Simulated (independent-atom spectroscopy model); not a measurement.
## Simulated characterisation of GaCl₂

Density 2.823 g/cm³ (from a DFT-relaxed cell); formula mass 141 g/mol; mass fractions Ga 49.6 %, Cl 50.4 %.

**Core-loss edges.** Calculated core-loss signals from Born partial cross sections, each subshell integrated from its own tabulated edge; fine structure, white lines and giant resonances are missing. Listed are K, p, d and f edges from 35 to 3200 eV; where a pair is split by more than 0.35 of the window only the lower edge is given, and overlap of windows is ignored.

Conditions: 200 keV beam, collection semi-angle 50 mrad, window 50 eV.

```
edge (eV)  assignment  relative intensity  cross section (b)
      100     Ga M2,3                21.2              10800
      200     Cl L2,3               100.0              25500
     1116       Ga L3                0.95                486
     2822        Cl K                0.10               25.6
```

**Photoelectron survey.** Simulated survey. Each area is atoms × Dirac-Hartree-Slater cross section × dipole angular factor (unpolarised light) × TPP-2M mean free path, with flat transmission and tabulated elemental binding energies, so there are no chemical shifts. The TPP-2M gap parameter is set to 0, which shortens the paths if the solid is an insulator. At this photon energy non-dipole terms are ignored and TPP-2M is extrapolated. Listed are full shells bound by more than 14 eV, with kinetic energy above 150 eV and area above 1 % of the strongest (a doublet is listed only if both partners pass the cuts on binding and kinetic energy, and then whole if its stronger partner passes 1 %); Auger lines and the 2s levels of N, O and F are left out, and shallow levels are bands in real solids.

Conditions: photon energy 2984.3 eV, 45° between source and analyser.

```
binding energy (eV)  assignment  relative intensity
               18.0       Cl 3s                 3.2
               18.7       Ga 3d                 4.4
              100.0    Ga 3p3/2                16.2
              103.5    Ga 3p1/2                 8.6
              159.5       Ga 3s                11.9
              200.0    Cl 2p3/2                15.2
              202.0    Cl 2p1/2                 7.8
              270.0       Cl 2s                27.9
             1116.4    Ga 2p3/2               100.0
             1143.2    Ga 2p1/2                52.5
             1299.0       Ga 2s                49.4
             2822.0       Cl 1s                60.2
```

**X-ray fluorescence.** Calculated with the Sherman equation for a thick sample under monochromatic light: primary fluorescence only, ideal detector. Only a fixed set of main lines is modelled (Kα, Kβ; from Sc Lℓ, Lη, Lα, Lβ1-4,6,15, Lγ1-3; from Gd Mα and Mβ, which are rough), and Siegbahn partners within 80 eV are merged at their weighted mean. Lines under 1 keV or 0.3 % are left out.

Conditions: 40 keV photons, incidence 60°, take-off 40° from the surface.

```
energy (keV)  assignment  relative intensity  depth (μm)
       9.243    Ga Kα1,2               100.0          38
      10.263    Ga Kβ1,3                18.6          50
```

The depth is the 1/e sampling depth of each line in this geometry.

**Photon attenuation.** Mixture-rule values, computed from tabulated elemental coefficients (Elam et al. 2002): photoabsorption, coherent and incoherent scattering.

```csv
hν (keV),μ/ρ (cm²/g),half-value layer (mm),photo (%),coherent (%),incoherent (%)
8.048,84.05,0.0292,98.2,1.7,0.1
15,51.32,0.0478,98.4,1.4,0.2
15.1,50.41,0.0487,98.4,1.4,0.2
20,23.38,0.105,97.5,2.0,0.5
56.4,1.347,1.82,83.0,6.9,10.1
59.54,1.171,2.10,81.2,7.2,11.6
80,0.5734,4.28,67.9,8.8,23.3
100,0.3610,6.80,54.7,9.4,35.9
140.5,0.2096,11.7,33.4,8.7,57.9
152,0.1900,12.9,29.0,8.3,62.8
```
